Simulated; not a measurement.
## Property card for two-dimensional Mg

Mg:
```
Mg
1.0
    5.77830     0.00000     0.00000
    0.00000     5.77830     0.00000
    0.00000     0.00000    26.00000
Mg
3
Direct
  0.00000   0.00000   0.50000
  0.50000   0.00000   0.50000
  0.00000   0.50000   0.50000
```
The layer is periodic in x and y and isolated along z.

Method: the unnamed program at the r²SCAN+D4 level (PAW). Lattice and atoms are relaxed at this level; other levels are named.

### Structure

```json
{
 "In-plane lattice": "a = 5.778 Å",
 "distance_between_the_outermost_nuclei": "0.00 Å"
}
```

### Electronic structure

```json
{
 "electronic_character": "metallic",
 "work_function": "3.14 eV"
}
```

Space group P4/mmm. The layer was typed in or built on a layer type; whether it exists free-standing was not checked. It is flat by the symmetry kept. The r²SCAN+D4 relaxation kept the symmetry of its start; whether a distortion lowers the energy is not shown. The pairwise dispersion correction was not fitted to metals.

Potentials: the later of the program's two PAW sets.
